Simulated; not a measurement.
In2TeO2 in space group P-3m1 (No. 164; In on 2d, Te on 1b, O on 2d), the unnamed program at the PBEsol level (PAW), all energies at zero smearing, with the estimated change up to a 700 eV cutoff added, with one set of potentials and settings (totals compare only within such a set). Cell of 5 atoms (2 In, 1 Te, 2 O): -19074.013 eV.

| element | reference phase | E (eV/atom) |
|---|---|---|
| In | I4/mmm, 1 atoms in the cell | -5525.4724 |
| Te | P3_121, 3 atoms in the cell | -6901.6024 |
| O | C2/m, 4 atoms in the cell, spin-polarised | -558.3609 |

Formation energy per atom, worked out: (-19074.013 − 2×(-5525.4724) − 1×(-6901.6024) − 2×(-558.3609))/5 = -0.949 eV/atom (-92 kJ per mol of atoms), at 0 K, without zero-point energy or fitted corrections.

The start of the workflow was typed in or built on a structure type; neither database checked (COD, Materials Project) lists it. Whether it is the stable phase at ambient conditions was not checked. The PBEsol relaxation kept the symmetry of its start; whether a distortion lowers the energy is not shown. The references are the lowest solids computed at this level, not always the standard phases (solids in place of the gases). Scalar-relativistic: spin–orbit coupling is off unless named, which matters more the heavier the elements.

Potentials: the earlier of the program's two PAW sets. The files were generated under PBE; for other functionals the program regenerates the frozen cores, and for LDA and PBEsol the local potential too.
